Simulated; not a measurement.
Sb: one structure

Sb has the cubic space group Fd-3m, origin choice 1 (No. 227), the diamond structure, Pearson symbol cF8. Conventional cell: a = b = c = 6.992 Å, α = β = γ = 90.00°. Sb on 8a has 4 Sb at 3.028 Å (tetrahedral). (Neighbours: up to the widest gap in distance over summed covalent radii, below 1.35, at either atom.)

Problem. List the strongest reflections for neutron radiation (λ = 1.5401 Å).

Solution. Simulated powder pattern, neutron, λ = 1.5401 Å (kinematic, ideal powder, no thermal factors, coherent scattering alone; the 30 strongest lines at most, above 1 %, up to 2θ = 90°):

```json
[
 {"2θ (°)": "21.99", "d (Å)": "4.037", "I/Imax (%)": "86", "hkl": "(111)"},
 {"2θ (°)": "36.30", "d (Å)": "2.472", "I/Imax (%)": "100", "hkl": "(220)"},
 {"2θ (°)": "42.85", "d (Å)": "2.108", "I/Imax (%)": "74", "hkl": "(311)"},
 {"2θ (°)": "52.28", "d (Å)": "1.748", "I/Imax (%)": "26", "hkl": "(400)"},
 {"2θ (°)": "57.38", "d (Å)": "1.604", "I/Imax (%)": "46", "hkl": "(331)"},
 {"2θ (°)": "65.30", "d (Å)": "1.427", "I/Imax (%)": "75", "hkl": "(422)"},
 {"2θ (°)": "69.82", "d (Å)": "1.346", "I/Imax (%)": "46", "hkl": "(511)+(333)"},
 {"2θ (°)": "77.07", "d (Å)": "1.236", "I/Imax (%)": "30", "hkl": "(440)"},
 {"2θ (°)": "81.32", "d (Å)": "1.182", "I/Imax (%)": "57", "hkl": "(531)"},
 {"2θ (°)": "88.30", "d (Å)": "1.106", "I/Imax (%)": "53", "hkl": "(620)"}
]
```

Cell and atoms are relaxed ones (PBE, not spin-polarised, no dispersion term). The cell is a decorated prototype, which may or may not be a known phase. (spglib and pymatgen; tolerance 0.01 Å.)
